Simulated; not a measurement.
**Substitution series in the zinc blende structure**

A short materials screen. All rows share the structure (zinc blende) and keep P fixed, while the element on the remaining site is varied. Ratios to the reference expose how stiffness follows bond length.

InP serves as the reference.

Data:

Levels of theory: bond length, volume per atom: r²SCAN, relaxed cell; bulk modulus, shear modulus: r²SCAN, elastic tensor, Hill average; gap: r²SCAN.

The figures follow from the printed values by these rules: ln(d/d_ref), a natural logarithm; ln(K/K_ref), a natural logarithm; relative value = row/reference.

| crystal | shortest bond (Å) | V (Å³/atom) | K (GPa) | G (GPa) | gap (eV) | ln(d/d_ref) | ln(K/K_ref) | K (relative) |
|---|---|---|---|---|---|---|---|---|
| AlP (zinc blende) | 2.372 | 20.56 | 90.5 | 51.6 | 1.93 | −0.075 | 0.280 | 1.32 |
| BP (zinc blende) | 1.964 | 11.67 | 170 | 174 | 1.41 | −0.264 | 0.910 | 2.49 |
| GaP (zinc blende) | 2.361 | 20.25 | 87.8 | 57.9 | 1.84 | −0.080 | 0.250 | 1.28 |
| InP (zinc blende), reference | 2.558 | 25.76 | 68.4 | 34.3 | 1.03 | 0.000 | 0.000 | 1.00 |

Runs started from generated or typed cells of the structure named: AlP; GaP; InP. BP started from a generated cell of the α-GeTe type and relaxed to zinc blende. Spin–orbit coupling is left out unless named; it moves the gap of GaP, InP by under 0.05 eV.

Worked example:

For BP, step by step:

1. ln(d/d_ref): ln(1.964/2.558) = −0.264
2. ln(K/K_ref): ln(170/68.4) = 0.910
3. relative bulk modulus: 170/68.4 = 2.49

Result:

Ranking by relative bulk modulus, highest first: BP (2.49 ± 0.12), AlP (1.32 ± 0.066) ≈ GaP (1.28 ± 0.064), InP (1.00 ± 0.050). The ± follows from allowances picked for this note (bulk modulus 5 %), carried to first order and added in quadrature, each row's own inputs moving alone; ≈ joins neighbours closer than their two ± added in quadrature.

Caveats:

Members need not be the stable phase of their formula. Rows are a sample of the computed members of this series, without regard to agreement with measurement. Limits of the draw: no layered crystals, gaps over 0.2 eV where gaps are compared; for moduli and speeds, an anisotropy index under 2.5, no layered crystals. As a rule kept out of such tables: 4f compounds, open-shell compounds run without a Hubbard term, cells found unstable in the tests at hand, cells close to a higher symmetry, and runs set to a pressure or over 12 % in volume from the crystal's fullest run.
